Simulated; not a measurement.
Starting cell, FeS2 (marcasite type, space group Pnnm):

```xyz
6
Lattice="4.3673 0.0000 0.0000 0.0000 5.3331 0.0000 0.0000 0.0000 3.3445" Properties=species:S:1:pos:R:3 pbc="T T T"
Fe     0.0000     0.0000     0.0000
Fe     2.1837     2.6666     1.6722
S      0.9047     1.9968     0.0000
S      3.0883     0.6698     1.6722
S      1.2790     4.6634     1.6722
S      3.4626     3.3363     0.0000
```

In each cell atom 4 (S, nearest neighbour Fe at 2.192 Å; its periodic images, 3.3 Å or more away, move with it) moves by s·(-0.413, 0.911, 0.000) (towards the nearest neighbour), the rest being held.

These are PBEsol (plane waves to 420 eV, PAW, scalar-relativistic) values and carry that method's errors. k mesh 6×5×8 (Γ-centred), Fermi-Dirac smearing 0.05 eV. E stands for the smeared free energy. Left out: 1 of 11 points, with atoms too close for the PAW data. FeS2 is run without spin polarisation. FeS2 was relaxed with its symmetry unable to fall. Relaxed FeS2 has the space group of a phase filed in the COD or a table of measured cells, and wasn't matched to it further. The zero of ΔE is the undisplaced structure.

Successive frames, forces in eV/Å:

| frame | ΔE (meV/cell) | F on Fe1 | F on Fe2 | F on S3 | F on S4 | F on S5 | F on S6 |
|---|---|---|---|---|---|---|---|
| s = 0.176 Å | 303 | (-0.310, 0.585, 0.000) | (-0.552, 1.459, 0.000) | (-0.347, -0.041, 0.000) | (1.611, -3.287, 0.000) | (-0.520, 0.670, 0.000) | (0.118, 0.615, 0.000) |
| s = 0.088 Å | 72 | (-0.191, 0.336, 0.000) | (-0.181, 0.543, 0.000) | (-0.159, -0.012, 0.000) | (0.748, -1.491, 0.000) | (-0.272, 0.319, 0.000) | (0.056, 0.305, 0.000) |
| s = 0.000 Å | 0 | (0.000, 0.000, 0.000) | (0.000, 0.000, 0.000) | (-0.001, 0.000, 0.000) | (-0.001, 0.000, 0.000) | (0.001, 0.000, 0.000) | (0.001, 0.000, 0.000) |

What are the energy and the forces in the next frame, s = -0.088 Å?

ΔE (meV/cell) = 66.

| atom | Fx | Fy | Fz |
|---|---|---|---|
| Fe1 | 0.284 | -0.421 | 0.000 |
| Fe2 | 0.052 | -0.295 | 0.000 |
| S3 | 0.134 | -0.001 | 0.000 |
| S4 | -0.713 | 1.305 | 0.000 |
| S5 | 0.289 | -0.282 | 0.000 |
| S6 | -0.046 | -0.306 | 0.000 |

(A displaced cell: forces are minus the slopes of the energy, force constants its curvatures, and phonons follow from these.)
